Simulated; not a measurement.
The relaxed structure here is a generated cell of WC: the first start was made by placing the elements on the sites of a structure type, and the end was not matched to a known phase here, so it may be hypothetical. Known forms of WC include space group No. 187.

A relaxed structure of WC. Space group P6₃/mmc (No. 194), NiAs type. The numbers are results of PBE (plane waves to 420 eV, PAW, scalar-relativistic), not measurements.

Space group P6₃/mmc (No. 194); a = 2.918 Å, b = 2.918 Å, c = 5.752 Å, α = 90.00°, β = 90.00°, γ = 120.00°

| atom | site | symmetry | x | y | z |
|---|---|---|---|---|---|
| W | 2a | -3m. | 0.0000 | 0.0000 | 0.0000 |
| C | 2d | -6m2 | 0.6667 | 0.3333 | 0.2500 |

For WC, the volume per atom comes out as 10.60 Å³, the density comes out as 15.34 g/cm³ and the band gap is zero (metallic). The density of states at the Fermi level is about 0.32 states/eV/atom (0.05 eV Fermi–Dirac broadening, 18×18×8 k-mesh), the shortest distances comes out as C–W 2.21 Å; W–W 2.88 Å; C–C 2.92 Å and the k-mesh is 18×18×8.

No spin polarisation in the result.

The run could not lose the symmetry of its start, so the end can be a saddle point.
